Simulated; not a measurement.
### Question
Each is relaxed and computed with PBE (plane waves, PAW). Which is the only one with a gap?
A. SnC8, P6/mmm (C on 6l, C on 2c, Sn on 1b)
B. SiSnGeC, R3m (C on 3a, Si on 3a, Ge on 3a, Sn on 3a)
C. SnC, wurtzite
D. SiSn, P-6m2 (Sn on 1a, Si on 1f)

### Answer
C, SnC, wurtzite. SnC: gap 0.80 eV (direct); SiSnGeC: metal; SnC8: metal; SiSn: metal. Constructed cells (a structure type filled with these elements, in neither database checked): SiSn, P-6m2 (Sn on 1a, Si on 1f). Typed or built starts, not in the databases checked: SnC, wurtzite; SiSnGeC, R3m (C on 3a, Si on 3a, Ge on 3a, Sn on 3a); SnC8, P6/mmm (C on 6l, C on 2c, Sn on 1b). All cells were relaxed under the symmetry of their starts (and spin orders); stability against distortions was not tested throughout. Spin–orbit coupling is left out wherever it is not named.

Potentials: the earlier of the program's two PAW sets.
